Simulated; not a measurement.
A starting guess for B:

```xyz
2
Lattice="0.0000 1.9572 1.9572 1.9572 0.0000 1.9572 1.9572 1.9572 0.0000" Properties=species:S:1:pos:R:3 pbc="T T T"
B      0.0000     0.0000     0.0000
B      0.9786     0.9786     0.9786
```

**Question.** What pressure does the unnamed program at the PBE level (PAW) find here?

**Answer.** 22.1 GPa.

**Question.** Cell and atoms are relaxed under the start's symmetry. What changes?

**Answer.** The volume grows by 10.9 % and the energy changes by -52 meV/atom; space group Fd-3m. Structure at the end of this first relaxation, on a coarse k-mesh:
```xyz
2
Lattice="0.0000 2.0257 2.0257 2.0257 0.0000 2.0257 2.0257 2.0257 0.0000" Properties=species:S:1:pos:R:3 pbc="T T T"
B      0.0000     0.0000     0.0000
B      1.0128     1.0128     1.0128
```

The start of the workflow was typed in or built on a structure type; neither database checked (COD, Materials Project) lists it. It is not the phase usual at ambient conditions (space group No. 166). Symmetry was held in the PBE relaxation; whether a distortion lowers the energy is not shown.

Potentials: the later of the program's two PAW sets.
